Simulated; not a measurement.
Level of theory: DFT, r²SCAN, scalar-relativistic, no spin polarisation; plane waves to 600 eV with PAW datasets, Γ-centred 8×8×8 mesh, 0.05 eV Gaussian smearing. The datasets are the program's generated set soft_2.

A crystal of composition XTl3, relaxed at this level of theory, gives this pattern between 10° and 80°.

Cu Kα1 powder pattern (kinematic, no thermal factors).
```json
{"2θ (°)": "31.05", "relative intensity": "100"}
{"2θ (°)": "36.00", "relative intensity": "51"}
{"2θ (°)": "51.83", "relative intensity": "37"}
{"2θ (°)": "61.66", "relative intensity": "45"}
{"2θ (°)": "64.72", "relative intensity": "13"}
{"2θ (°)": "76.35", "relative intensity": "6"}
```

**Question.** Which lattice and cell does the pattern come from?

**Answer.** Cubic, space group Pm-3m (No. 221), a = 4.985 Å, b = 4.985 Å, c = 4.985 Å, α = 90.00°, β = 90.00°, γ = 90.00°. The line positions fix the lattice at most, not the space group, and lines under 1 % of the strongest aren't listed; this is the group of the computed cell.

The calculation on XTl3, where X is one element, gave:

```json
{"Band gap": "zero (metallic)", "Density of states at the Fermi level": "about 0.6 states/(eV·atom)", "Bader charges": "X 1.52; Tl -0.51 e", "f electrons (orthogonalised atomic orbitals)": "X 0.39", "Formation energy from the elements (0 K, uncorrected)": "-0.38 eV/atom", "Bulk modulus (Birch–Murnaghan)": "45 GPa", "Pressure derivative B0′": "5.1"}
```

Sites: X on 1a, Tl on 3c.

**Question.** Which element is X?
A. Pa
B. Th
C. Ra
D. Ac

**Answer.** D. X is Ac, so the compound is AcTl3.

The cell came from substitution into a structure type; no database entry of this phase was matched, which doesn't show that none exists.

Spin–orbit coupling, which matters for such heavy elements, is left out.

Cost: 6 of the runs behind this (r2SCAN single point; inputs of 4 atoms) took 5.1 to 17 s of wall time each (median 6.3 s), on 4 threads (processor not recorded). The program was a development build.
